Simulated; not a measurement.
Unnamed-code input:

Unnamed-code input:
```yaml
crystal:
  lattice:
    - [3.6434095691, 0.0, 0.0]
    - [0.0, 3.6434095691, 0.0]
    - [0.0, 0.0, 3.6434095691]
  atoms:  # started spin-polarised (site moments not shown); ended ferromagnetic
    - { symbol: Al, position: [0.0, 0.0, 0.0] }
    - { symbol: Fe, position: [0.0, 0.5, 0.5] }
    - { symbol: Fe, position: [0.5, 0.0, 0.5] }
    - { symbol: Fe, position: [0.5, 0.5, 0.0] }
kpoints:
  mp_grid: { grid: [11, 11, 11] }
  band_path:
    path:
      - [[0.0, 0.0, 0.0], [0.0, 0.5, 0.0], [0.5, 0.5, 0.0], [0.0, 0.0, 0.0], [0.5, 0.5, 0.5], [0.0, 0.5, 0.0]]  # Γ-X-M-Γ-R-X
      - [[0.5, 0.5, 0.5], [0.5, 0.5, 0.0]]  # R-M
    npoints: 18
hamiltonian:
  xc: r2scan
  pseudopotentials: { kind: paw }
magnetization: { spin_polarized: true }
scf:
  n_extra_bands: 12
  convergence: { dr2_threshold: 0.0000000001 }
  occupations: { method: gaussian, width: 0.1 }
checkpoint: { write: metal.run }
output:
  forces: true
  stress: true
  eigenvalues: true
  cutoff_correction: 700 eV
  dos:
    e_range: [-15.0, 12.0]
    de: 0.05
    nscf_kmesh: { grid: [17, 17, 17] }
    projected: { site_lists: { cell: [Al, Fe] } }
```

Output (shortened):

```
Pseudopotentials: kind: paw
Pseudopotential: Al, paw, valence charge 3
Pseudopotential: Fe, paw, valence charge 16
Functional definition: r2SCAN
Crystal: 4 atoms, lattice volume = 48.364 Å³
Basis set: ecut = 500 eV, 1237 PW (Γ), exchange–correlation on 108×108×108 points (64 copies of the dense FFT grid, shifted against one another)
Bands: 38, of which v1, the nominal top of the filled ones, is band 26 counted from 1 (25 counted from 0)
Symmetry: 48 space group operations
Space group: Pm-3m (ITA 221), of the structure as read, at distance tolerance 3.6e-5 Å
k-points: 56 of 1331
PAW frozen core: Al, regenerated for the run's functional
PAW frozen core: Fe, regenerated for the run's functional
Initial density: superposition of atomic densities (chi_scale 0.1, normalization cell)
Initial wavefunctions: pseudopotential atomic-orbital guess
Eigensolver: davidson
Functional: x = r2scan, c = r2scan; τ floored in thin density (d = 2e-4 eV/Å³)
SCF iter   1: F=—  HF=-13996.054913 eV  |F-HF|=—  |Δ(HF+E_count)|=         —  Δρ=7.20e-2 (↑2.54e-2 ↓7.20e-2)  dr2=2.71e0  dr2_τ=2.04e-2  dr2_m=3.61e-1  M=7.186 μB ∫|m|=7.815 μB  β_m=1.00  ethr=3.10e-3  ⟨swp⟩=5.6  Hψ=16201  notcnv=0  defer=19
Mixer restart at iter 1: flushing history
all-band conjugate gradients solve this SCF's bands
preconditioner: auto → Kerker (q_TF=auto, 2.753 Å⁻¹)
spin=Collinear: Kerker preconditioning applied to the charge; magnetization (m = ρ↑ − ρ↓) channel mixes plain (no charge-response kernel on spin).
SCF iter   2: F=—  HF=-13996.451128 eV  |F-HF|=—  |Δ(HF+E_count)|=   3.96e-1  Δρ=2.68e-2 (↑1.15e-2 ↓2.68e-2)  dr2=4.51e-1  dr2_τ=1.05e-2  dr2_m=6.60e-2  M=7.187 μB ∫|m|=8.103 μB  β_m=1.00  ethr=3.10e-3  ⟨swp⟩=2.9  Hψ=8338  notcnv=0  defer=495  κ⁻¹=1.0e0(r=1)
SCF iter   3: F=—  HF=-13997.552692 eV  |F-HF|=—  |Δ(HF+E_count)|=    1.10e0  Δρ=1.14e-2 (↑1.14e-2 ↓1.07e-2)  dr2=2.59e-1  dr2_τ=7.74e-4  dr2_m=6.77e-4  M=7.187 μB ∫|m|=8.225 μB  β_m=1.00  ethr=8.83e-4  ⟨swp⟩=2.0  Hψ=5311  notcnv=0  defer=500  κ⁻¹=2.9e-2(r=2)
SCF iter   4: F=—  HF=-13998.321582 eV  |F-HF|=—  |Δ(HF+E_count)|=         —  Δρ=9.94e-3 (↑9.94e-3 ↓8.15e-3)  dr2=1.85e-1  dr2_τ=2.71e-4  dr2_m=4.45e-3  M=7.226 μB ∫|m|=8.305 μB  β_m=1.00  ethr=5.08e-4  ⟨swp⟩=3.2  Hψ=6516  notcnv=0  defer=496
Mixer restart at iter 4: flushing history
SCF iter   5: F=—  HF=-13998.539278 eV  |F-HF|=—  |Δ(HF+E_count)|=   2.18e-1  Δρ=7.49e-3 (↑7.49e-3 ↓7.21e-3)  dr2=1.49e-1  dr2_τ=3.43e-4  dr2_m=6.51e-5  M=7.225 μB ∫|m|=8.320 μB  β_m=1.00  ethr=3.62e-4  ⟨swp⟩=2.0  Hψ=5644  notcnv=0  defer=489  κ⁻¹=1.0e0(r=1)
SCF iter   6: F=—  HF=-13998.810286 eV  |F-HF|=—  |Δ(HF+E_count)|=   2.71e-1  Δρ=4.56e-3 (↑3.41e-3 ↓4.56e-3)  dr2=5.54e-2  dr2_τ=1.74e-4  dr2_m=5.90e-4  M=7.212 μB ∫|m|=8.322 μB  β_m=1.00  ethr=2.92e-4  ⟨swp⟩=2.7  Hψ=7834  notcnv=0  defer=489  κ⁻¹=7.7e-2(r=2)
SCF iter   7: F=—  HF=-13998.674626 eV  |F-HF|=—  |Δ(HF+E_count)|=   1.36e-1  Δρ=2.70e-3 (↑2.64e-3 ↓2.70e-3)  dr2=4.17e-3  dr2_τ=1.25e-4  dr2_m=8.75e-6  M=7.192 μB ∫|m|=8.304 μB  β_m=1.00  ethr=1.09e-4  ⟨swp⟩=2.6  Hψ=8675  notcnv=0  defer=492  κ⁻¹=5.8e-3(r=3)
SCF iter   8: F=—  HF=-13998.766568 eV  |F-HF|=—  |Δ(HF+E_count)|=   9.19e-2  Δρ=2.03e-3 (↑1.47e-3 ↓2.03e-3)  dr2=1.91e-3  dr2_τ=6.33e-5  dr2_m=7.01e-5  M=7.204 μB ∫|m|=8.315 μB  β_m=1.00  ethr=8.18e-6  ⟨swp⟩=2.0  Hψ=8225  notcnv=0  defer=492  κ⁻¹=9.4e-4(r=4)
SCF iter  21: F=-13998.793355 eV  HF=-13998.793355 eV  |F-HF|=1.27e-11  |Δ(HF+E_count)|=  7.28e-12  Δρ=1.39e-7 (↑1.39e-7 ↓6.59e-8)  dr2=1.24e-11  dr2_τ=5.18e-14  dr2_m=8.63e-13  M=7.220 μB ∫|m|=8.337 μB  ethr=1.00e-12  ⟨swp⟩=8.2  Hψ=19882  notcnv=0
SCF 1 converged in 21 iterations: F = -13998.793355 eV  dr2 = 1.24e-11
Stability not checked (another_mixer)
NSCF: frozen V_eff on 110 k-points
NSCF: frozen V_eff on 165 k-points
SCF converged after 21 iterations
Magnetization: 7.2197 μB (29.1099 up, 21.8901 down)
Absolute magnetization: 8.3372 μB (∫|ρ↑−ρ↓|, with the PAW one-centre terms)
Spin contamination: 0.3310 ħ² per cell (⟨S²⟩ above its minimum at these occupations)
Per-site moments (μB) at R_I (Å): [(-0.17440712469079747, 1.062715340342109), (2.5814733574845494, 1.062715340342109), (2.581473357484549, 1.062715340342109), (2.5814733574845494, 1.062715340342109)]
Free energy (F): -13998.793355 eV
Harris-Foulkes:  -13998.793355 eV  (|F-HF|=1.27e-11)
Internal energy: -13998.785233 eV  (E = F + TS)
E sigma→0 (E₀):  -13998.789294 eV
Entropy (-TS):   -0.008122 eV (-2.030 meV/atom)
Estimated correction to a cutoff of 700 eV: -0.007187 eV
Fermi energy:    15.884577 eV
--- Per-component energies (eV) ---
  E_band       = -807.974539
  E_kinetic    = 1074.455926
  E_local      = -7518.625815  (includes V_loc(G=0)·N_el)
  E_nonlocal   = 676.629484
  E_hartree    = 3213.035299
  E_xc         = -377.405001
  E_vxc        = -536.970052  (∫ρ·V_xc dr)
  E_paw        = -4609.759486  (= ΣΔE_a)
  E_vpaw       = -967.279464  (= ΣTr[D̂ρ^β])
  E_aug_tail   = 0.000762  (compensation charges beyond the density's cutoff)
  E_vtau       = 37.743636  (kinetic-family band-sum trace: ∫τ·v_τ [+ j·A + Jᵃ·Aᵃ] dr)
  E_ewald      = -6456.187869
  E_core_change = -0.928533  (= ΣΔE_core)
  E_smearing   = -0.008122  (= −TS)
  E_closure    =  0.000000  (closes the sum)
  Σ components = -13998.793355   (vs F -13998.793355, Δ=0.00e0)
  [band-id]    e_kinetic+e_local+e_nonlocal+2·e_hartree+e_vxc+e_vpaw+e_augmentation_tail+e_vtau = -807.974926   (vs E_band -807.974539, Δ=-3.87e-4)
--- Forces (eV/Å), atoms counted from 1 ---
  atom   1  Al     0.00000000     0.00000000     0.00000000
  atom   2  Fe     0.00000000     0.00000000     0.00000000
  atom   3  Fe     0.00000000     0.00000000     0.00000000
  atom   4  Fe     0.00000000     0.00000000     0.00000000
  max |Σ_I F_I| component: 0.0 eV/Å
--- Stress (GPa, compression-positive) ---
        0.002412       0.000000       0.000000
        0.000000       0.002412       0.000000
        0.000000       0.000000       0.002412
  P = ⅓ Tr σ = 0.0024 GPa (0.024 kbar)
  The stress holds the Pulay correction. Without it, at fixed plane waves, as pw.x and ABINIT print it: P = -0.1510 GPa
  The stress includes an estimate of the error left by incomplete SCF convergence (largest component 0.0002 GPa).
--- Band table (eV; the first three rows and the last of 112) ---
  k-point 0 ↑: bands = ["-76.4163", "-76.3614", "-76.3614", "-41.1998", "-41.1998", "-41.1998", "-41.1161", "-41.1161", "-41.1161", "-40.9056", "-40.9056", "-40.9056", "5.6476", "10.0214", "10.9594", "10.9594", "11.3883", "11.3883", "11.3883", "13.1860", "13.1860", "13.1860", "13.8214", "13.8214", "14.4886", "15.1171", "15.1171", "15.1171", "16.4903", "16.4903", "16.4903", "22.2948", "22.2948", "22.8342", "27.6788", "27.6788", "27.6788", "29.5839"]
  k-point 1 ↑: bands = ["-76.4153", "-76.3624", "-76.3614", "-41.1975", "-41.1975", "-41.1968", "-41.1168", "-41.1168", "-41.1163", "-40.9092", "-40.9072", "-40.9072", "5.7495", "10.0683", "10.9275", "11.0249", "11.4061", "11.4061", "11.4160", "13.1524", "13.1524", "13.1548", "13.7711", "13.8218", "14.4477", "14.8948", "14.8948", "15.1172", "16.0139", "16.8194", "16.8194", "22.2802", "22.5475", "23.2466", "27.2647", "27.2647", "27.3938", "28.9553"]
  k-point 2 ↑: bands = ["-76.4125", "-76.3652", "-76.3614", "-41.1912", "-41.1912", "-41.1883", "-41.1190", "-41.1190", "-41.1169", "-40.9191", "-40.9113", "-40.9113", "6.0513", "10.1903", "10.8131", "11.2126", "11.4556", "11.4556", "11.4960", "13.0658", "13.0692", "13.0692", "13.6242", "13.8195", "14.3295", "14.4957", "14.4957", "15.0245", "15.1174", "17.5332", "17.5332", "22.2377", "22.7069", "24.6072", "26.0066", "26.0066", "26.7877", "28.3515"]
  k-point 55 ↓: bands = ["-72.4463", "-72.4450", "-72.4450", "-37.3651", "-37.3643", "-37.3643", "-37.2963", "-37.1329", "-37.1329", "-37.1321", "-36.9514", "-36.9514", "10.0283", "12.0140", "12.3229", "12.3229", "13.2080", "13.2080", "13.4155", "15.0185", "15.5614", "15.5614", "15.6183", "17.3836", "17.3836", "17.4270", "17.4416", "17.4416", "18.1117", "18.1244", "18.1244", "21.1311", "21.8889", "21.8889", "22.1510", "32.8706", "32.8706", "34.9824"]
  band table: 38 of 38 bands, residual norms ≤ 1.0e-3 eV
```

Cost: roughly 110 core-seconds on shared cores.

The workflow started from a Materials Project entry (that database holds measured and hypothetical structures alike); the Crystallography Open Database copy checked does not list it. With Al and Fe taken as one species the cell has the higher symmetry Fm-3m, so it may be an ordered model of a mixed-site phase. Whether it is the stable phase at ambient conditions was not checked. The r²SCAN relaxation kept the symmetry of its start; its stability against distortions is not shown here. Spin order of the final state: ferromagnetic, chosen from 4 collinear starts compared on coarse meshes (ties went to the first, and starts can fall back to one state), not a proven ground state. Other orbital occupations within this spin state were not tried. For itinerant 3d metals, meta-GGAs of the SCAN family and hybrids are commonly reported to give too large moments. Point labels and valley counts follow the cell and symmetry of the run, lower than the named group.

Potentials: the later of the program's two PAW sets.

The unnamed code is a plane-wave DFT program.
